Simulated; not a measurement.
Here is the system:

MnIr:
```
CELL_PARAMETERS angstrom
      3.87382     0.00000     0.00000
      0.00000     3.87382     0.00000
      0.00000     0.00000     3.61189
ATOMIC_POSITIONS crystal
  Mn 0.00000 0.00000 0.00000
  Mn 0.50000 0.50000 0.00000
  Ir 0.50000 0.00000 0.50000
  Ir 0.00000 0.50000 0.50000
```
The run is spin-polarised.

This is the r²SCAN-relaxed structure.

### Question
All from r²SCAN (plane waves, PAW), unless another level is named. Estimate the magnetic order.

### Answer
antiferromagnetic.

### Question
Predict the Bader charges.

### Answer
Mn +0.85, Ir -0.85 e.

Space group P4/mmm (L1₀ or tetragonal B2). The start of the workflow was typed in or built on a structure type; the Crystallography Open Database files this formula in space group No. 123, but the cells were not matched. Its standing as an ambient phase is unchecked. The cell was relaxed with r²SCAN under the symmetry of its start, as lowered by the spin order; its stability against distortions is not shown here. The final state is antiferromagnetic, chosen from 5 collinear starts compared on coarse meshes (ties went to the first, and starts can fall back to one state), not a proven ground state. Other orbital occupations within this spin state were not tried. For itinerant 3d metals, meta-GGAs of the SCAN family and hybrids are commonly reported to give too large moments. Scalar-relativistic: spin–orbit coupling is off unless named, which matters more the heavier the elements.

Potentials: the later of the program's two PAW sets.
